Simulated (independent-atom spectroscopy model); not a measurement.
# X-ray reflectivity of Bi₂Se₃ / SiC / SiO₂

Model calculation of the specular X-ray reflectivity by Parratt recursion with Névot-Croce roughness and Henke factors; no beam divergence or background; θ is the grazing angle of incidence, not 2θ. Photon energy 8047.8 eV; layers from the top.

```tsv
layer	density (g/cm³)	thickness (nm)	roughness of its top (nm)
Bi₂Se₃	6.51	37.3	0.45
SiC	3.11	2.34	0.33
SiO₂	2.2	substrate	0.24
```

```
θ (°)  log₁₀ R
 0.07    -0.02
 0.09    -0.02
 0.11    -0.03
 0.13    -0.03
 0.15    -0.04
 0.17    -0.05
 0.19    -0.05
 0.21    -0.06
 0.23    -0.07
 0.25    -0.09
 0.27    -0.11
 0.29    -0.14
 0.31    -0.20
 0.33    -0.36
 0.35    -0.72
 0.37    -0.77
 0.39    -1.10
 0.41    -1.36
 0.43    -1.21
 0.45    -1.33
 0.47    -1.74
 0.49    -1.85
 0.51    -1.65
 0.53    -1.68
 0.55    -1.96
 0.57    -2.29
 0.59    -2.17
 0.61    -2.03
 0.63    -2.09
 0.65    -2.36
 0.67    -2.62
 0.69    -2.53
 0.71    -2.39
 0.73    -2.41
 0.75    -2.60
 0.77    -2.86
 0.79    -2.89
 0.81    -2.75
 0.83    -2.70
 0.85    -2.80
 0.87    -3.00
 0.89    -3.17
 0.91    -3.12
 0.93    -3.01
 0.95    -2.99
 0.97    -3.11
 0.99    -3.32
 1.01    -3.47
 1.03    -3.37
 1.05    -3.24
```

The reflectivity stays below one half from 0.33° on. Away from its ends the grid shows 7 minima deeper than 0.02 in log₁₀ R, and log₁₀ R is -3.2 at 1.05°.
